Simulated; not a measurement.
CdCl2:
```yaml
crystal:
  lattice:
    - [1.95381, 1.12803, 6.73839]
    - [-1.95381, 1.12803, 6.73839]
    - [0.00000, -2.25606, 6.73839]
  atoms:
    - { symbol: Cd, position: [0.00000, 0.00000, 0.00000] }
    - { symbol: Cl, position: [0.73764, 0.73764, 0.73764] }
    - { symbol: Cl, position: [0.26236, 0.26236, 0.26236] }
```

Relaxed with PBE.

Which orbitals make up the states near the band edges in plane-wave PAW PBE?

Top 1 eV of the valence band: Cl 3p 95 %. Bottom 1 eV of the conduction band: Cd 5s 63 %, Cl 3p 27 %, Cl 3s 9 %. Projections are on Löwdin-orthogonalised atomic valence shells; empty p or d shells of many metals are not among them.

Tabulate the density of states.

States/eV per cell of 3 atoms, in 0.25 eV bins, energy from the valence-band maximum.

| E (eV) | total | Cl 3p | Cd 4d | Cd 5s |
|---|---|---|---|---|
| -7.85 | 0.00 | 0.00 | 0.00 | 0.00 |
| -7.60 | 0.00 | 0.00 | 0.00 | 0.00 |
| -7.35 | 0.00 | 0.00 | 0.00 | 0.00 |
| -7.10 | 0.00 | 0.00 | 0.00 | 0.00 |
| -6.85 | 0.00 | 0.00 | 0.00 | 0.00 |
| -6.60 | 0.00 | 0.00 | 0.00 | 0.00 |
| -6.35 | 6.06 | 0.39 | 5.65 | 0.00 |
| -6.10 | 16.53 | 0.66 | 15.75 | 0.02 |
| -5.85 | 17.41 | 0.31 | 16.92 | 0.01 |
| -5.60 | 0.00 | 0.00 | 0.00 | 0.00 |
| -5.35 | 0.00 | 0.00 | 0.00 | 0.00 |
| -5.10 | 0.00 | 0.00 | 0.00 | 0.00 |
| -4.85 | 0.00 | 0.00 | 0.00 | 0.00 |
| -4.60 | 0.00 | 0.00 | 0.00 | 0.00 |
| -4.35 | 0.00 | 0.00 | 0.00 | 0.00 |
| -4.10 | 0.00 | 0.00 | 0.00 | 0.00 |
| -3.85 | 0.00 | 0.00 | 0.00 | 0.00 |
| -3.60 | 0.00 | 0.00 | 0.00 | 0.00 |
| -3.35 | 0.00 | 0.00 | 0.00 | 0.00 |
| -3.10 | 2.74 | 1.83 | 0.08 | 0.78 |
| -2.85 | 3.09 | 2.07 | 0.08 | 0.82 |
| -2.60 | 1.88 | 1.29 | 0.05 | 0.41 |
| -2.35 | 1.34 | 1.20 | 0.02 | 0.06 |
| -2.10 | 2.64 | 2.51 | 0.05 | 0.00 |
| -1.85 | 2.29 | 2.15 | 0.06 | 0.00 |
| -1.60 | 2.61 | 2.47 | 0.05 | 0.01 |
| -1.35 | 4.24 | 4.07 | 0.05 | 0.01 |
| -1.10 | 5.11 | 4.93 | 0.06 | 0.01 |
| -0.85 | 3.18 | 3.07 | 0.05 | 0.00 |
| -0.60 | 2.44 | 2.38 | 0.03 | 0.00 |
| -0.35 | 5.73 | 5.43 | 0.26 | 0.00 |
| -0.10 | 10.71 | 10.11 | 0.56 | 0.00 |
| 0.15 | 0.00 | 0.00 | 0.00 | 0.00 |
| 0.40 | 0.00 | 0.00 | 0.00 | 0.00 |
| 0.65 | 0.00 | 0.00 | 0.00 | 0.00 |
| 0.90 | 0.00 | 0.00 | 0.00 | 0.00 |
| 1.15 | 0.00 | 0.00 | 0.00 | 0.00 |
| 1.40 | 0.00 | 0.00 | 0.00 | 0.00 |
| 1.65 | 0.00 | 0.00 | 0.00 | 0.00 |
| 1.90 | 0.00 | 0.00 | 0.00 | 0.00 |
| 2.15 | 0.00 | 0.00 | 0.00 | 0.00 |
| 2.40 | 0.00 | 0.00 | 0.00 | 0.00 |
| 2.65 | 0.00 | 0.00 | 0.00 | 0.00 |
| 2.90 | 0.00 | 0.00 | 0.00 | 0.00 |
| 3.15 | 0.00 | 0.00 | 0.00 | 0.00 |
| 3.40 | 0.00 | 0.00 | 0.00 | 0.00 |
| 3.65 | 0.01 | 0.00 | 0.00 | 0.01 |
| 3.90 | 0.12 | 0.03 | 0.00 | 0.08 |
| 4.15 | 0.26 | 0.07 | 0.00 | 0.17 |
| 4.40 | 0.44 | 0.12 | 0.00 | 0.27 |
| 4.65 | 0.80 | 0.23 | 0.00 | 0.49 |
| 4.90 | 3.67 | 1.07 | 0.00 | 2.24 |
| 5.15 | 2.61 | 0.79 | 0.00 | 1.63 |
| 5.40 | 0.10 | 0.03 | 0.00 | 0.07 |
| 5.65 | 0.00 | 0.00 | 0.00 | 0.00 |
| 5.90 | 0.00 | 0.00 | 0.00 | 0.00 |
| 6.15 | 0.00 | 0.00 | 0.00 | 0.00 |
| 6.40 | 0.18 | 0.00 | 0.00 | 0.00 |
| 6.65 | 0.26 | 0.00 | 0.00 | 0.00 |
| 6.90 | 0.71 | 0.01 | 0.00 | 0.01 |
| 7.15 | 1.58 | 0.02 | 0.00 | 0.02 |
| 7.40 | 1.86 | 0.03 | 0.00 | 0.02 |
| 7.65 | 1.39 | 0.03 | 0.00 | 0.02 |
| 7.90 | 1.12 | 0.02 | 0.00 | 0.01 |
| 8.15 | 1.39 | 0.03 | 0.00 | 0.01 |
| 8.40 | 1.59 | 0.03 | 0.00 | 0.01 |

Space group R-3m. The workflow started from a Materials Project entry (that database holds measured and hypothetical structures alike); the Crystallography Open Database files this formula in space group No. 166, but the cells were not matched. Its standing as an ambient phase is unchecked. Symmetry was held in the PBE relaxation; its stability against distortions is not shown here. The volume lies over 15 % above that of the usual cell of this phase: another minimum, or an error of the functional. A crystal of weakly bound layers computed without a dispersion correction: the cell and the soft elastic constants depend strongly on that. Scalar-relativistic: spin–orbit coupling is off unless named, which matters more the heavier the elements.

Potentials: the later of the program's two PAW sets.
